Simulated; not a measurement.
In HSE06 in a plane-wave PAW code, SrRuO3 in the cubic perovskite structure (Pm-3m) relaxes to a = 3.923 Å. Sr has 12 nearest neighbours from 2.77 Å (cuboctahedral); Ru has 6 nearest neighbours from 1.96 Å (octahedral).

Electronic character: metallic (no gap). The magnetic state found is ferromagnetic. The net moment is 0.43 μB per atom.

An equation-of-state fit gives a bulk modulus of 187 GPa. Bader charges are Sr +1.65, Ru +1.90, O -1.19 e.

The first step of the workflow began from a Materials Project structure, measured or hypothetical; the Crystallography Open Database copy checked does not list it. COD files the formula under space group No. 62. Whether it is the stable phase at ambient conditions was not checked. The HSE06 relaxation kept the symmetry of its start; its stability against distortions is not shown here. The final state is ferromagnetic, chosen from 4 collinear starts compared on coarse meshes with r²SCAN (ties went to the first, and starts can fall back to one state), not a proven ground state. Other orbital occupations within this spin state were not tried. The hybrid run found no gap, on a coarse k-mesh. Scalar-relativistic: spin–orbit coupling is off unless named, which matters more the heavier the elements.

Potentials: the earlier of the program's two PAW sets. The files were generated under PBE; for other functionals the program regenerates the frozen cores, and for LDA and PBEsol the local potential too.
